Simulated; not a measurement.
## Stress against strain in Y₂C

```xyz
3
Lattice="1.8124 1.0464 5.9880 -1.8124 1.0464 5.9880 0.0000 -2.0928 5.9880" Properties=species:S:1:pos:R:3 pbc="T T T"
Y     0.0000    0.0000    4.6335
Y     0.0000    0.0000   13.3305
C     0.0000    0.0000    0.0000
```

Atom numbers follow the list: Y1, Y2, C3.

The geometry is COD entry 1531888, unchecked; take it as a test cell.

Theory: DFT, PBEsol, all-electron LAPW, scalar-relativistic.

Sampling and basis: a Γ-centred 11×11×11 k mesh, Fermi–Dirac smearing of 0.05 eV, basis error target 1 meV/atom, no spin polarisation.

The strain is applied along the Cartesian axes of the cell as listed (the other components stay zero). Fractional coordinates are held (clamped ions).

σ is the change of stress from the unstrained cell, whose pressure is -2.85 GPa (positive in compression); in σ tension is positive, so slopes are stress–strain coefficients at that pressure. In a metal the k mesh adds noise.

Only quantities that a quadratic follows smoothly over the whole series are listed; rougher ones are left out.

| εxx = εyy | σzz (GPa) | σxx (GPa) |
| --- | --- | --- |
| -0.0200 | -1.63 | -4.05 |
| 0.0000 | 0.00 | 0.00 |
| 0.0100 | 0.71 | 1.80 |
| 0.0200 | 1.36 | 3.47 |

(1) Fit the series and read off the stiffness at zero strain.

(2) One run, at εxx = εyy = -0.0100, is withheld. Predict its row.

Answers

(1) Least-squares fits y = p0 + p1 x + p2 x² to the rows give σzz (GPa): p1 = 74.7, p2 = -330; σxx (GPa): p1 = 188, p2 = -720. So C13 + C23 = 75 GPa and C11 + C12 = 188 GPa, for these axes.

(2) The fits give -0.78, -1.95; the run gave -0.78, -1.95.

Time and hardware: 5 timed runs behind this (inputs of 3 atoms) took 85 to 92 s of wall time each (median 87 s), on one thread of Arm Neoverse V1 or Arm Neoverse V2. Launch command: `dft run input.yaml --threads 1 --pin off --max-ram 4096MiB --backend cpu --events-out ev --progress --plain --runs-dir out`. The hosts were shared, and the program was a development build.
